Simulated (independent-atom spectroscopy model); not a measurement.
Ion backscattering of BaRhF₆

Material: BaRhF₆, density 5.074 g/cm³ (from a DFT-relaxed cell). Calculated for a thin film: kinematic factor at the mean atomic weight, Rutherford cross section in the laboratory frame with L'Ecuyer screening, area = atoms × cross section. Energy loss, isotope splitting and nuclear resonances are left out, resolution is ideal, and atoms about as light as the ion give no peak.

Input settings:

```yaml
task: "rbs"
elements: ["Ba", "Rh", "F"]
counts: [1, 1, 6]
density: 5.074   # g/cm^3
ion: "He"
ion_energy: 1.5   # MeV
scattering_angle: 170   # deg
```

Conditions: 1.5 MeV ⁴He ions, scattering angle 170°.

```tsv
energy (keV)	assignment	relative intensity	kinematic factor	cross section (b/sr)
642	F	14.4	0.4278	0.173
1285	Rh	64.7	0.8569	4.67
1336	Ba	100.0	0.8907	7.22
```

Problem. How do the shares of the listed intensity compare with the atomic fractions?

Solution. Ba: 55.8 % of the intensity, 12.5 % of the atoms; Rh: 36.1 % of the intensity, 12.5 % of the atoms; F: 8.0 % of the intensity, 75.0 % of the atoms. The Rutherford cross section grows roughly as Z².
